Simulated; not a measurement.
MgSe:
```
MgSe
1.0
    0.00000     2.75411     2.75411
    2.75411     0.00000     2.75411
    2.75411     2.75411     0.00000
Mg Se
1 1
Direct
  0.50000   0.50000   0.50000
  0.00000   0.00000   0.00000
```

Relaxed with PBE.

Give the optical modes at the zone centre with their infrared and Raman activity from DFPT, PBE (plane waves, PAW).

Transverse frequencies, without the LO–TO term; a row sums one degenerate level.

| ω (cm⁻¹) | degeneracy | IR ((D/Å)²/amu) | Raman (Å⁴/amu) | activity | symmetry |
|---|---|---|---|---|---|
| 172 | 3 | 22.95 | 0 | IR | T1u |

How high does the top mode go among those that the LO–TO term moves?

298 cm⁻¹ for q along x.

Space group Fm-3m (rock salt). The PBE relaxation kept the symmetry of its start; phonons on a q-mesh show no instability. The volume moved by -28 % from the start of the relaxation.

Potentials: the later of the program's two PAW sets.
